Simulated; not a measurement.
K3IO:
```
K3IO
1.0
    5.13367     0.00000     0.00000
    0.00000     5.13367     0.00000
    0.00000     0.00000     5.13367
K I O
3 1 1
Direct
  0.50000   0.00000   0.00000
  0.00000   0.50000   0.00000
  0.00000   0.00000   0.50000
  0.50000   0.50000   0.50000
  0.00000   0.00000   0.00000
```

Relaxed with LDA. Special points in fractions of this cell's reciprocal vectors: Γ (0.000, 0.000, 0.000); X (0.000, 0.500, 0.000); M (0.500, 0.500, 0.000); R (0.500, 0.500, 0.500).

List the band energies nearest the valence-band maximum at these points for LDA (plane waves, PAW).

In eV from the valence-band maximum; about four levels below and three above (degenerate sets whole), none deeper than 8.9 eV; points with the same levels are listed once.

```csv
k,below,above
Γ,-3.33 -3.33 -3.33 0.00 0.00 0.00,1.15 1.93 1.93
X,-3.44 -3.44 -0.90 -0.15 -0.15,2.50 2.88 4.33
M,-3.54 -0.91 -0.91 -0.25,3.29 3.64 4.74 4.74
R,-3.64 -3.64 -3.64 -1.17 -1.17 -1.17,3.24 3.24 3.24
```

Space group Pm-3m (anti-perovskite). The first step of the workflow began from a Materials Project structure, measured or hypothetical; the Crystallography Open Database files this formula in space group No. 221, but the cells were not matched. Whether it is the stable phase at ambient conditions was not checked. The LDA relaxation kept the symmetry of its start; phonons on a q-mesh show no instability. Scalar-relativistic: spin–orbit coupling is off unless named, which matters more the heavier the elements.

Potentials: the later of the program's two PAW sets.
